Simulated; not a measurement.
Input and command of a plane-wave DFT calculation:

```yaml
crystal:
  lattice:
    - [4.071548, 0.0, 0.0]
    - [0.0, 4.071548, 0.0]
    - [0.0, 0.0, 4.071548]
  atoms:
    - { symbol: Li, position: [0.0, 0.0, 0.0] }
    - { symbol: Ga, position: [0.5, 0.0, 0.5] }
    - { symbol: Ga, position: [0.0, 0.5, 0.5] }
    - { symbol: Ga, position: [0.5, 0.5, 0.0] }
basis:
  ecutwfc: 420
kpoints:
  mp_grid: { grid: [6, 6, 6] }
hamiltonian:
  xc: pbe0
scf:
  occupations: { method: gaussian, width: 0.1 }
output:
  forces: true
  stress: true
  eigenvalues: true
  populations: true
  dos: { projected: true, de: 0.02 }
  bader: false
  write_density: true
  write_potential: true
  elf: true
  volumetric_format: npy
```

```bash
dft run input.yaml --threads 2 --pin off --max-ram 5120MiB --backend cpu --events-out ev --progress --plain --runs-dir out
```

Processor: Arm Neoverse V1, 2 threads, on a host shared with other jobs.

Task: Estimate time, memory and problem size.

Result: About 74 s on 2 threads of Arm Neoverse V1 (shared host), peak memory 2.2 GiB. It solves 26 bands at 20 k points (the mesh reduced by the symmetry that the task leaves, which can be less than the crystal's) with about 1357 plane waves, in 33 SCF iterations.
